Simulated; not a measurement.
CsHgCl$_{3}$ (cubic perovskite)

```yaml
crystal:
  lattice:
    - [5.39739, 0.00000, 0.00000]
    - [0.00000, 5.39739, 0.00000]
    - [0.00000, 0.00000, 5.39739]
  atoms:
    - { symbol: Cs, position: [0.00000, 0.00000, 0.00000] }
    - { symbol: Hg, position: [0.50000, 0.50000, 0.50000] }
    - { symbol: Cl, position: [0.00000, 0.50000, 0.50000] }
    - { symbol: Cl, position: [0.50000, 0.00000, 0.50000] }
    - { symbol: Cl, position: [0.50000, 0.50000, 0.00000] }
```

The volume is varied about the relaxed value V₀ at fixed cell shape. Symmetry pins the atoms to their sites.

Method: PBE (plane waves to 420 eV, PAW, scalar-relativistic). k mesh 9×9×9 (Γ-centred), Fermi-Dirac smearing 0.05 eV. Energies are smeared free energies. Stress and pressure are positive under compression. CsHgCl3 was relaxed with its symmetry unable to fall. Spin-orbit coupling is left out, though Hg is heavy. The zero of ΔE is the relaxed starting cell. The last digit holds for this mesh only.

| V (Å³/atom) | ΔE (meV/atom) |
|---|---|
| 28.302 | 33.7 |
| 29.089 | 17.9 |
| 29.875 | 7.5 |
| 30.661 | 1.8 |
| 31.447 | 0.0 |
| 32.233 | 1.6 |
| 33.019 | 6.2 |
| 33.806 | withheld |
| 34.592 | 22.5 |

Fit a third-order Birch-Murnaghan form (E₀, V₀, B₀, B₀′ free) to the given rows and predict ΔE at V = 33.806.

Least squares on the 8 given rows: ΔE = E₀ + (9V₀B₀/16)·y²·[2 + (B₀′ − 4)y], y = (V₀/V)^(2/3) − 1, with V₀ = 31.444 Å³/atom, B₀ = 27.77 GPa (160.2 GPa = 1 eV/Å³; the term in eV is multiplied by 1000), B₀′ = 5.10, E₀ = -0.01 meV/atom; root-mean-square residual 0.02 meV/atom. At 33.806 the fit gives 13.3 meV/atom; the calculation gives 13.3 meV/atom, the same to the digits shown. For the pressure the fit gives -1.7 GPa against the computed -1.7 GPa.

(A scan under strain: stresses follow from slopes of the energy per volume, elastic moduli from its curvatures.)
